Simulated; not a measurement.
A distorted cell of TiPbO3 (tetragonal-perovskite type, space group P4mm):

```yaml
crystal:
  lattice:
    - [3.83878, 0.00000, 0.00000]
    - [0.00000, 3.83878, 0.00000]
    - [0.00000, 0.00000, 4.78233]
  atoms:
    - { symbol: Ti, position: [0.50000, 0.50000, 0.48112] }
    - { symbol: Pb, position: [0.00000, 0.00000, 0.04010] }
    - { symbol: O, position: [0.50000, 0.50000, 0.84495] }
    - { symbol: O, position: [0.50000, 0.02008, 0.36545] }
    - { symbol: O, position: [0.00000, 0.50000, 0.36991] }
```

Level of theory: PBE (plane waves to 420 eV, PAW, scalar-relativistic). k mesh 7×7×6 (Γ-centred), Fermi-Dirac smearing 0.05 eV. E stands for the smeared free energy. Stress and pressure are positive under compression. Spin-orbit coupling is left out, though Pb is heavy. TiPbO3 is run without spin polarisation. TiPbO3 was relaxed with its symmetry unable to fall.

Question: Predict the force on every atom, in eV/Å.

Answer: 
| atom | Fx | Fy | Fz |
|---|---|---|---|
| Ti1 | 0.000 | 0.312 | -0.045 |
| Pb2 | 0.000 | 0.076 | -0.046 |
| O3 | 0.000 | 0.047 | -0.018 |
| O4 | 0.000 | -0.838 | 0.085 |
| O5 | 0.000 | 0.402 | 0.025 |

Question: What is the stress tensor (GPa)?

Answer: 
```
   0.34     0.00     0.00
   0.00     0.46     0.04
   0.00     0.04     0.28
```
The pressure, a third of the trace, is 0.36 GPa.

Question: In it atom 4 sits (0.000, 0.077, -0.021) Å away from its relaxed site. What is its energy relative to the relaxed cell?

Answer: 33.1 meV/cell.

(For displaced atoms, the force is minus the slope of the energy, and its curvature is a force constant, which sets phonon frequencies.)
